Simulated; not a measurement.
**TlF (CsCl type): G0W0 against its settings**

TlF, CsCl type, relaxed with r2SCAN; one-shot G0W0 without spin-orbit coupling. Simulation only: spin-unpolarised, and no claim that this is the phase found in nature.

```
Tl F
1.0
     3.36008    0.00000    0.00000
     0.00000    3.36008    0.00000
     0.00000    0.00000    3.36008
Tl F
1 1
Direct
  0.00000 0.00000 0.00000
  0.50000 0.50000 0.50000
```

Gaps are read over the mesh points alone. G0W0 here is at a finite number of bands, screening cutoff and k mesh, not at the basis limit.
```json
{"start": "PBE", "potentials": "PAW", "frequency model": "contour deformation", "mesh": "4×4×4", "empty bands": "61", "screening cutoff (eV)": "80", "Kohn-Sham gap (eV)": "1.41", "G0W0 gap (eV)": "2.32", "rough cost": "6 core-seconds"}
{"start": "PBE", "potentials": "PAW", "frequency model": "contour deformation", "mesh": "4×4×4", "empty bands": "142", "screening cutoff (eV)": "140", "Kohn-Sham gap (eV)": "1.41", "G0W0 gap (eV)": "2.59", "rough cost": "18 core-seconds"}
{"start": "PBE", "potentials": "PAW", "frequency model": "contour deformation", "mesh": "4×4×4", "empty bands": "262", "screening cutoff (eV)": "210", "Kohn-Sham gap (eV)": "1.41", "G0W0 gap (eV)": "2.68", "rough cost": "60 core-seconds"}
{"start": "HSE06", "potentials": "PAW", "frequency model": "contour deformation", "mesh": "4×4×4", "empty bands": "142", "screening cutoff (eV)": "140", "Kohn-Sham gap (eV)": "1.84", "G0W0 gap (eV)": "3.06", "rough cost": "60 core-seconds"}
{"start": "LDA", "potentials": "PAW", "frequency model": "contour deformation", "mesh": "4×4×4", "empty bands": "142", "screening cutoff (eV)": "140", "Kohn-Sham gap (eV)": "1.33", "G0W0 gap (eV)": "2.51", "rough cost": "17 core-seconds"}
{"start": "r2SCAN", "potentials": "PAW", "frequency model": "contour deformation", "mesh": "4×4×4", "empty bands": "142", "screening cutoff (eV)": "140", "Kohn-Sham gap (eV)": "1.72", "G0W0 gap (eV)": "2.88", "rough cost": "22 core-seconds"}
{"start": "PBE", "potentials": "PAW", "frequency model": "Godby-Needs pole", "mesh": "4×4×4", "empty bands": "142", "screening cutoff (eV)": "140", "Kohn-Sham gap (eV)": "1.41", "G0W0 gap (eV)": "2.58", "rough cost": "17 core-seconds"}
{"start": "PBE", "potentials": "PAW", "frequency model": "contour deformation", "mesh": "6×6×6", "empty bands": "61", "screening cutoff (eV)": "80", "Kohn-Sham gap (eV)": "1.41", "G0W0 gap (eV)": "2.39", "rough cost": "28 core-seconds"}
{"start": "PBE", "potentials": "norm-conserving", "frequency model": "contour deformation", "mesh": "4×4×4", "empty bands": "142", "screening cutoff (eV)": "140", "Kohn-Sham gap (eV)": "1.43", "G0W0 gap (eV)": "2.47", "rough cost": "50 core-seconds"}
```

Over the mesh points the PBE gap of 1.41 eV becomes a quasiparticle gap of 2.68 eV (R to X), a change of +1.27 eV. Renormalisation factors Z lie between 0.65 and 0.80.

Raising bands and cutoff together moves the gap by +0.27 eV (80 to 140 eV), then +0.09 eV (140 to 210 eV); the last step is still large, so the basis limit isn't reached. Starting from HSE06 (1.84 eV against PBE's 1.41 eV) gives 3.06 eV, +0.47 eV from G0W0@PBE at the same screening cutoff. Starting from LDA (1.33 eV against PBE's 1.41 eV) gives 2.51 eV, -0.08 eV from G0W0@PBE at the same screening cutoff. Starting from r2SCAN (1.72 eV against PBE's 1.41 eV) gives 2.88 eV, +0.29 eV from G0W0@PBE at the same screening cutoff. The Godby-Needs plasmon pole differs from contour deformation by -0.01 eV. A 6×6×6 mesh in place of 4×4×4 changes the opening over PBE by +0.07 eV (the gap on the mesh by +0.07 eV). Norm-conserving potentials (wave cutoff 1320 eV against 420 eV) shift the quasiparticle gap by -0.12 eV and the PBE gap by +0.02 eV. r2SCAN runs take a wave cutoff of 500 eV.

With a shallow d shell on the cation, G0W0 converges slowly in bands and cutoff, so these values are in doubt.

Hardware for the timed runs behind this: 2 threads of Arm Neoverse V2. The hosts were shared with other jobs. The program was a development build.
